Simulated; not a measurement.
Level: PBEsol, no spin polarisation; 420 eV; 7×7×7 Γ-centred mesh; fermi-dirac occupations (width 0.0432 eV); the program, fixed geometry.

Computed maps in the lattice plane spanned by b (left to right, 4.70 Å, 14 points from zero) and c (bottom to top, 4.70 Å, 14 points from zero), 90° apart, at height 0.000 along a. The fields are smooth PAW ones with compensation charges, not the true ones near nuclei.

Valence density. Digits on a logarithmic scale: 0 up to 0.03 e/Å³, each further digit a factor of 1.6, 9 from 1.3 e/Å³ up:
```
99974333334799
99864333334689
77644444444467
54444566654444
33345799975433
33346999996433
33346999996433
33346999996433
33345799975433
54444566654444
77644444444467
99864333334689
99974333334799
99975333335799
```

ELF. Ten even steps from '0' (0.00) to '9' (0.83):
```
26982123212896
99951244421599
98522344432258
22123333333212
11233322233321
22443200023442
33443200023443
22443200023442
11233322233321
22123333333212
98522344432258
99951244421599
26982123212896
02992123212992
```

The cell is LaIn₃. Which atoms lie within 0.2 Å of this plane, and where (fractions of b and c)?

In at (0.50, 0.50), La at (0.00, 0.00). The whole cell:
```xyz
4
Lattice="4.7048 0.0000 0.0000 0.0000 4.7048 0.0000 0.0000 0.0000 4.7048" Properties=species:S:1:pos:R:3 pbc="T T T"
In    0.0000    2.3524    2.3524
In    2.3524    0.0000    2.3524
In    2.3524    2.3524    0.0000
La    0.0000    0.0000    0.0000
```

Origin: a known structure type with other elements, at an estimated volume, so it need not be a known compound. Caveats: f levels without a U or exact exchange are poorly placed.

The run behind this (4 atoms in its input) took 9.9 s of wall time on one thread (processor not recorded). The program was a development build.
